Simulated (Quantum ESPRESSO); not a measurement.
# K$_{3}$GaF$_{6}$ (Fm-3m) under strain

```xyz
10
Lattice="0.0000 4.3490 4.3490 4.3490 0.0000 4.3490 4.3490 4.3490 0.0000" Properties=species:S:1:pos:R:3 pbc="T T T"
K      2.1745     2.1745     2.1745
K      6.5236     6.5236     6.5236
K      4.3490     4.3490     4.3490
Ga     0.0000     0.0000     0.0000
F      1.9080     4.3490     4.3490
F      6.7901     4.3490     4.3490
F      4.3490     1.9080     4.3490
F      4.3490     6.7901     4.3490
F      4.3490     4.3490     1.9080
F      4.3490     4.3490     6.7901
```
The cell was made here from a computed Materials Project entry: atoms relaxed in the unchanged cell (PBE without dispersion, pw.x of a modified build of Quantum ESPRESSO, symmetry kept). The parent is K3GaF6 in Fm-3m; whether this form has been observed was not checked. Stability against distortions was not tested.

The last row's change in full: strained by +2 % along the cube axis and by -1 % across it, atoms relaxed (PBE, pw.x of Quantum ESPRESSO); the other rows go along the same path.

Method: field gradients by the PAW reconstruction of the field gradient on a scalar-relativistic PBE ground state (Quantum ESPRESSO, JTH datasets), 22.5 Ha, k-mesh 5×5×5 through Γ. Values are those of the named site's first atom. Cores are frozen. Against all-electron runs on small test molecules, this scheme's |Vzz| missed by +10 % on K, −8 % on Ga, −6 to +4 % (−29 % in KF) on F. The structure is static (0 K, no zero-point motion).

Unchanged cell: Vzz K2 (a.u.) = 0.000, Vzz Ga (a.u.) = 0.000, Vzz F1 (a.u.) = 0.785, Vzz F2 (a.u.) = 0.785.

Question: How do these values move along the path (axial strain (%): -2, +2)?

Answer: 
```csv
axial strain (%),Vzz K2 (a.u.),Vzz Ga (a.u.),Vzz F1 (a.u.),Vzz F2 (a.u.)
-2,-0.140,-0.202,0.775,0.799
0,0.000,0.000,0.785,0.785
+2,0.135,0.188,0.791,0.768
```

As single numbers, gradients under 0.02 a.u. lie near what cutoff and mesh leave (some 0.003 a.u. in our sweeps); these rows share cutoff and mesh counts, so their differences are steadier.
